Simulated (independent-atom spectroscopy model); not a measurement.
X-ray fluorescence of Sr₂CoCl₂O₂

Material: Sr₂CoCl₂O₂, density 4.497 g/cm³ (from a DFT-relaxed cell). Simulated primary fluorescence of a thick homogeneous sample (Sherman equation, xraylib cascade cross sections); no secondary enhancement or detector response. Only a fixed set of main lines is modelled (Kα, Kβ; from Sc Lℓ, Lη, Lα, Lβ1-4,6,15, Lγ1-3; from Gd Mα and Mβ, which are rough), and Siegbahn partners within 80 eV are merged at their weighted mean. Lines under 1 keV or 0.3 % are left out.

Conditions: 20.216 keV photons, incidence 45°, take-off 45° from the surface.

```
energy (keV)  assignment  relative intensity  depth (μm)
       6.925    Co Kα1,2                 3.5         9.1
       7.649    Co Kβ1,3                0.57          11
      14.142    Sr Kα1,2               100.0          23
      15.832    Sr Kβ1,3                17.9          26
      16.085      Sr Kβ2                 2.3          26
```

The depth is the 1/e sampling depth of each line in this geometry.

Q: How do the shares of the listed intensity compare with the atomic fractions?

A: Sr: 96.7 % of the intensity, 28.6 % of the atoms; Co: 3.3 % of the intensity, 14.3 % of the atoms. Excitation, fluorescence yield and absorption in the matrix differ from line to line. No peak is listed for Cl, O (not excited, outside the range or under the cut).
